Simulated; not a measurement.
# Is this Ti4O3 stable against decomposition?

All numbers below come from an electronic-structure code, DFT PBE, scalar-relativistic, plane waves, PAW. Settings: cutoff 420 eV, Γ-centred meshes spaced at most about 0.3 Å⁻¹, and about 0.25 Å⁻¹ or finer for metals (2π included), Gaussian smearing. No spin polarisation.

The zero of energy is the elements' standard structures at the same level (O₂ as a molecule); no fitted shifts are applied.

All energies are static (0 K, no zero-point motion). In such compounds of Ti a zero gap at this level may well be an artefact, since no Hubbard U is applied.

The competitors are the elements and 17 reference phases of this chemical system (from databases or known types, among them Ti10O13, Ti2O, Ti2O3, Ti3O, Ti3O2, Ti3O4, Ti3O5, Ti4O3), relaxed at the same level; some compounds that the Crystallography Open Database lists (Ti9O17) aren't among them, so the margin is a lower bound.

The candidate was reached from: random cell.

```
Ti O
1.0
     3.96800    0.00000    0.00000
     0.00000    3.96800    0.00000
     0.00000    0.00000    5.46848
Ti O
4 3
Direct
  0.00000 0.50000 0.75908
  0.50000 0.00000 0.75908
  0.00000 0.50000 0.24092
  0.50000 0.00000 0.24092
  0.00000 0.00000 0.50000
  0.50000 0.50000 0.26338
  0.50000 0.50000 0.73662
```

Problem. Is it stable, and against what?

Solution. Not stable. Its formation energy is -1.558 eV/atom. The lowest competing mixture at this composition is this:

| phase | space group | source | share of atoms | ΔE_f (eV/atom) |
| --- | --- | --- | --- | --- |
| Ti2O | P-3m1 (No. 164) | COD | 0.4286 | -1.801 |
| TiO | P-62m (No. 189) | Materials Project | 0.5714 | -2.559 |

The mixture lies at -2.234 eV/atom, and the candidate lies at least 0.68 eV/atom above it. The candidate matches no cell in the subsets of the Crystallography Open Database and the Materials Project at hand. A phase this far over the hull is unlikely to be made.
